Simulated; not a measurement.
Input:

Input:
```yaml
crystal:
  lattice:
    - [-1.7085280628, 1.7085280628, 5.7655379083]
    - [1.7085280628, -1.7085280628, 5.7655379083]
    - [1.7085280628, 1.7085280628, -5.7655379083]
  atoms:
    - { symbol: Nb, position: [0.9992603753, 0.9992603753, 0.0] }
    - { symbol: Nb, position: [0.7492603753, 0.2492603753, 0.5] }
    - { symbol: As, position: [0.4177396247, 0.4177396247, 0.0] }
    - { symbol: As, position: [0.1677396247, 0.6677396247, 0.5] }
kpoints:
  mp_grid: { grid: [17, 17, 17] }
  band_path:
    path:
      - [[0.0, 0.0, 0.0], [0.0, 0.0, 0.5], [0.25, 0.25, 0.25], [0.0, 0.5, 0.0], [0.0, 0.0, 0.0], [0.5, 0.5, -0.5], [0.2719535409, 0.7280464591, -0.2719535409]]  # Γ-X-P-N-Γ-M-S
      - [[-0.2719535409, 0.2719535409, 0.2719535409], [0.0, 0.0, 0.0]]  # S_0-Γ
      - [[0.0, 0.0, 0.5], [-0.0439070818, 0.0439070818, 0.5]]  # X-R
      - [[0.5, 0.5, -0.0439070818], [0.5, 0.5, -0.5]]  # G-M
    npoints: 12
basis: { xc_grid: 2 }
hamiltonian:
  xc: lda
  pseudopotentials: { paw: { folder: ./paw }, kind: paw }
scf:
  n_extra_bands: 8
  convergence: { dr2_threshold: 0.0000000001 }
  occupations: { method: gaussian, width: 0.05 }
checkpoint: { write: metal.run }
output:
  forces: true
  stress: true
  eigenvalues: true
  cutoff_correction: 700 eV
  dos:
    e_range: [-15.0, 12.0]
    de: 0.05
    nscf_kmesh: { grid: [26, 26, 26] }
    projected: { site_lists: { cell: [As, Nb] } }
```

Output (shortened):

```
basis.fft_grid_basis auto: the FFT boxes are laid along the combinations [[1, 0, 1], [0, 1, 1], [0, 0, 1]] of the cell's own vectors, 3.417, 3.417 and 6.251 Å …
Pseudopotential: Nb, paw, valence charge 13
Pseudopotential: As, paw, valence charge 15
Functional definition: SPW92
Crystal: 4 atoms, lattice volume = 67.320 Å³
Basis set: ecut = 420 eV, 1323 PW (Γ), FFT grids on a1+a3, a2+a3, a3, exchange–correlation on 48×48×90 points (8 copies of the dense FFT grid, shifted against one another)
Bands: 36, of which v1, the nominal top of the filled ones, is band 28 counted from 1 (27 counted from 0)
Symmetry: 8 space group operations
Space group: I41md (ITA 109), of the structure as read, at distance tolerance 4.1e-5 Å
k-points: 405 of 4913 (time reversal used)
SCF iter   1: F=—  HF=-18436.385768 eV  |F-HF|=—  |Δ(HF+E_count)|=         —  Δρ=5.46e-2  dr2=1.97e0  ethr=3.10e-3  ⟨swp⟩=5.8  Hψ=58099  notcnv=0  defer=20
preconditioner: auto → Kerker (q_TF=auto, 2.646 Å⁻¹)
SCF iter   2: F=—  HF=-18435.939386 eV  |F-HF|=—  |Δ(HF+E_count)|=   4.46e-1  Δρ=3.40e-2  dr2=7.48e-1  ethr=3.10e-3  ⟨swp⟩=2.0  Hψ=20347  notcnv=0  defer=691
SCF iter   3: F=—  HF=-18435.690146 eV  |F-HF|=—  |Δ(HF+E_count)|=   2.49e-1  Δρ=3.14e-3  dr2=4.49e-3  ethr=1.34e-3  ⟨swp⟩=3.1  Hψ=27018  notcnv=0  defer=691
SCF iter   4: F=—  HF=-18435.688968 eV  |F-HF|=—  |Δ(HF+E_count)|=   1.18e-3  Δρ=1.36e-3  dr2=8.20e-4  ethr=8.03e-6  ⟨swp⟩=2.0  Hψ=27538  notcnv=0  defer=691
SCF iter   5: F=—  HF=-18435.688695 eV  |F-HF|=—  |Δ(HF+E_count)|=   2.73e-4  Δρ=6.17e-4  dr2=2.14e-4  ethr=1.46e-6  ⟨swp⟩=2.0  Hψ=17939  notcnv=0  defer=691
SCF iter   6: F=—  HF=-18435.688655 eV  |F-HF|=—  |Δ(HF+E_count)|=   3.98e-5  Δρ=1.58e-4  dr2=1.71e-5  ethr=3.82e-7  ⟨swp⟩=2.9  Hψ=25178  notcnv=0  defer=691
SCF iter   7: F=—  HF=-18435.688648 eV  |F-HF|=—  |Δ(HF+E_count)|=   6.58e-6  Δρ=2.02e-5  dr2=4.10e-7  ethr=3.06e-8  ⟨swp⟩=2.0  Hψ=24341  notcnv=0  defer=691
SCF iter   8: F=—  HF=-18435.688646 eV  |F-HF|=—  |Δ(HF+E_count)|=   1.67e-6  Δρ=2.33e-6  dr2=4.71e-9  ethr=7.32e-10  ⟨swp⟩=2.0  Hψ=24971  notcnv=0  defer=691
SCF iter  10: F=-18435.688646 eV  HF=-18435.688646 eV  |F-HF|=1.09e-11  |Δ(HF+E_count)|=  5.09e-11  Δρ=1.58e-7  dr2=2.55e-11  ethr=1.00e-12  ⟨swp⟩=9.6  Hψ=61196  notcnv=0
SCF 1 converged in 10 iterations: F = -18435.688646 eV  dr2 = 2.55e-11
NSCF: frozen V_eff on 112 k-points
NSCF: frozen V_eff on 1330 k-points
SCF converged after 10 iterations
Free energy (F): -18435.688646 eV
Harris-Foulkes:  -18435.688646 eV  (|F-HF|=1.09e-11)
Internal energy: -18435.687986 eV  (E = F + TS)
E sigma→0 (E₀):  -18435.688316 eV
Entropy (-TS):   -0.000660 eV (-0.165 meV/atom)
Estimated correction to a cutoff of 700 eV: -0.002295 eV
Fermi energy:    16.315310 eV
--- Per-component energies (eV) ---
  E_band       = -484.794240
  E_kinetic    = 949.584815
  E_local      = -4685.692819  (includes V_loc(G=0)·N_el)
  E_nonlocal   = -579.937015
  E_hartree    = 2432.513371
  E_xc         = -474.188784
  E_vxc        = -554.404240  (∫ρ·V_xc dr)
  E_paw        = -9812.995750  (= ΣΔE_a)
  E_vpaw       = -479.371659  (= ΣTr[D̂ρ^β])
  E_aug_tail   = 0.000048  (compensation charges beyond the density's cutoff)
  E_ewald      = -6269.973698
  E_core_change = 5.001845  (= ΣΔE_core)
  E_smearing   = -0.000660  (= −TS)
  E_closure    = 0.000000  (closes the sum)
  Σ components = -18435.688646   (vs F -18435.688646, Δ=0.00e0)
  [band-id]    e_kinetic+e_local+e_nonlocal+2·e_hartree+e_vxc+e_vpaw+e_augmentation_tail = -484.794127   (vs E_band -484.794240, Δ=1.13e-4)
--- Forces (eV/Å), atoms counted from 1 ---
  atom   1  Nb     0.00000000     0.00000000     0.00004662
  atom   2  Nb     0.00000000     0.00000000     0.00004662
  atom   3  As     0.00000000     0.00000000    -0.00004609
  atom   4  As     0.00000000     0.00000000    -0.00004609
  max |Σ_I F_I| component: 1.05e-6 eV/Å
--- Stress (GPa, compression-positive) ---
       -0.000114       0.000000       0.000000
        0.000000      -0.000114       0.000000
        0.000000       0.000000      -0.000215
  P = ⅓ Tr σ = -0.0001 GPa (-0.001 kbar)
--- Band table (eV; the first three rows and the last of 405) ---
  k-point 0: bands = ["-38.5834", "-38.5495", "-19.2989", "-19.2989", "-19.2824", "-19.2789", "-19.2767", "-19.2749", "-19.2685", "-19.2662", "-19.2662", "-19.2639", "-14.8920", "-14.7521", "-14.7521", "-14.5942", "-14.5942", "-14.5292", "2.8760", "5.2321", …
  k-point 1: bands = ["-38.5821", "-38.5489", "-19.2992", "-19.2987", "-19.2821", "-19.2787", "-19.2774", "-19.2758", "-19.2683", "-19.2663", "-19.2655", "-19.2635", "-14.8876", "-14.7600", "-14.7583", "-14.6026", "-14.5997", "-14.5286", "2.9657", "5.2608", …
  k-point 2: bands = ["-38.5786", "-38.5471", "-19.3002", "-19.2979", "-19.2811", "-19.2797", "-19.2780", "-19.2779", "-19.2675", "-19.2661", "-19.2641", "-19.2625", "-14.8759", "-14.7821", "-14.7748", "-14.6250", "-14.6151", "-14.5282", "3.2233", "5.3336", …
  k-point 404: bands = ["-38.5661", "-38.5659", "-19.3010", "-19.3009", "-19.2796", "-19.2795", "-19.2763", "-19.2761", "-19.2670", "-19.2668", "-19.2642", "-19.2640", "-14.7746", "-14.7612", "-14.7130", "-14.7092", "-14.5901", "-14.5826", "3.8735", "3.8820", …
```

Cost: roughly 4 core-minutes on shared cores.

Space group I4_1md. The cell was relaxed with LDA under the symmetry of its start. No spin polarisation was allowed. A small band overlap can be real or an error of a semilocal functional. Scalar-relativistic: spin–orbit coupling is off unless named, which matters more the heavier the elements.

Potentials: the earlier of the program's two PAW sets. The files were generated under PBE; for other functionals the program regenerates the frozen cores, and for LDA and PBEsol the local potential too.

The program is a plane-wave DFT code.
